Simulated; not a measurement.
A starting guess for ReC:

```xyz
2
Lattice="0.0000 2.3508 2.3508 2.3508 0.0000 2.3508 2.3508 2.3508 0.0000" Properties=species:S:1:pos:R:3 pbc="T T T"
Re     0.0000     0.0000     0.0000
C      1.1754     1.1754     1.1754
```

Problem. What pressure does DFT-PBE with PAW potentials find here?

Solution. -10.7 GPa.

Problem. Cell and atoms are relaxed under the start's symmetry. What changes?

Solution. The volume shrinks by 4.0 % and the energy changes by -18 meV/atom; space group F-43m. Structure at the end of this first relaxation, on a coarse k-mesh:
```xyz
2
Lattice="0.0000 2.3187 2.3187 2.3187 0.0000 2.3187 2.3187 2.3187 0.0000" Properties=species:S:1:pos:R:3 pbc="T T T"
Re     0.0000     0.0000     0.0000
C      1.1593     1.1593     1.1593
```

The start of the workflow was typed in or built on a structure type; neither database checked (COD, Materials Project) lists it. Whether it is the stable phase at ambient conditions was not checked. The PBE relaxation kept the symmetry of its start; whether a distortion lowers the energy is not shown. The run is not spin-polarised. Its formation energy is positive at this level, so the cell may be metastable or incomplete. Scalar-relativistic: spin–orbit coupling is off unless named, which matters more the heavier the elements.

Potentials: the earlier of the program's two PAW sets.
